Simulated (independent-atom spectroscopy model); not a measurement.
**Angle-resolved photoemission from 7.1 nm ZrN on InP**

Simulated: angle-resolved photoelectron peak ratio of a uniform film on a substrate, with effective attenuation lengths from TPP-2M inelastic mean free paths (nominal band gaps) corrected for elastic scattering by the single-scattering albedo, Dirac-Hartree-Slater cross sections, magic-angle geometry in the dipole approximation. Angles are from the surface normal. Film ZrN (6.89 g/cm³) on InP (4.81 g/cm³), photon energy 5414.7 eV, peaks Zr 2p3/2 (film) and In 2p3/2 (substrate).

Attenuation lengths: 4.03 nm for the film peak in the film, 2.30 nm for the substrate peak in the film and 2.98 nm in the substrate.

The ratio is R = R∞·[1 − exp(−d/(L_f cos θ))]/exp(−d/(L_s cos θ)), with L_f and L_s the first two lengths and R∞ = 1.156 the ratio of the bulk signals, which holds the third.

| emission angle (°) | film/substrate ratio |
| --- | --- |
| 0 | 21.0 |
| 10 | 22.2 |
| 20 | 26.2 |
| 30 | 35.6 |
| 40 | 58.7 |
| 45 | 83.7 |
| 50 | 132 |
| 55 | 241 |
